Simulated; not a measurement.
A starting guess for BeCdO2:

```xyz
4
Lattice="3.1145 0.0000 0.0000 -1.5572 2.6972 0.0000 0.0000 0.0000 4.8426" Properties=species:S:1:pos:R:3 pbc="T T T"
Cd     0.0000     1.7981     0.0000
O      0.0000     1.7981     1.8644
Be     1.5572     0.8991     2.4213
O      1.5572     0.8991     4.2857
```

Question: What pressure and largest force component does the unnamed program at the r²SCAN level (PAW) find here?

Answer: 51.6 GPa and 8.52 eV/Å.

Question: Cell and atoms are relaxed under the start's symmetry. What changes?

Answer: The volume grows by 7.8 % and the energy changes by -862 meV/atom; space group P3m1. Structure at the end of this first relaxation, on a coarse k-mesh:
```xyz
4
Lattice="3.0502 0.0000 0.0000 -1.5251 2.6416 0.0000 0.0000 0.0000 5.4442" Properties=species:S:1:pos:R:3 pbc="T T T"
Cd     0.0000     1.7610     0.1459
O      0.0000     1.7610     2.2873
Be     1.5251     0.8805     2.8288
O      1.5251     0.8805     4.3744
```

The start of the workflow was typed in or built on a structure type; neither database checked (COD, Materials Project) lists it. Whether it is the stable phase at ambient conditions was not checked. The cell was relaxed with r²SCAN under the symmetry of its start; its stability against distortions is not shown here.

Potentials: the earlier of the program's two PAW sets. The files were generated under PBE; for other functionals the program regenerates the frozen cores, and for LDA and PBEsol the local potential too.
